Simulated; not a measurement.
SiNi:
```cif
data_Ni4Si4
_chemical_formula_sum 'Si4 Ni4'
_space_group_name_H-M_alt 'P 1'
_space_group_IT_number 1
_cell_length_a 5.08533
_cell_length_b 3.36403
_cell_length_c 5.51961
_cell_angle_alpha 90.000
_cell_angle_beta 90.000
_cell_angle_gamma 90.000
loop_
_space_group_symop_operation_xyz
  'x, y, z'
loop_
_atom_site_label
_atom_site_type_symbol
_atom_site_fract_x
_atom_site_fract_y
_atom_site_fract_z
_atom_site_occupancy
Si1 Si 0.82114 0.75000 0.58717 1
Si2 Si 0.17886 0.25000 0.41283 1
Si3 Si 0.67886 0.25000 0.08717 1
Si4 Si 0.32114 0.75000 0.91283 1
Ni1 Ni 0.50935 0.25000 0.68741 1
Ni2 Ni 0.49065 0.75000 0.31259 1
Ni3 Ni 0.99065 0.75000 0.18741 1
Ni4 Ni 0.00935 0.25000 0.81259 1
```

This is the PBEsol-relaxed structure.

Q: All from DFT-PBEsol with PAW potentials, unless another level is named. Give the electronic character.

A: metallic (no gap).

Q: And the density of states at the Fermi level?

A: 0.27 states/eV per atom (mean over ±0.08 eV).

Q: Next, the formation energy from the elements (no fitted shifts)?

A: -0.59 eV/atom.

Space group Pnma. The cell was relaxed with PBEsol under the symmetry of its start; of distortions, only those at the zone centre were tested. The run is not spin-polarised. The references are the lowest solids computed at this level, not always the standard phases.

Potentials: the earlier of the program's two PAW sets. The files were generated under PBE; for other functionals the program regenerates the frozen cores, and for LDA and PBEsol the local potential too.
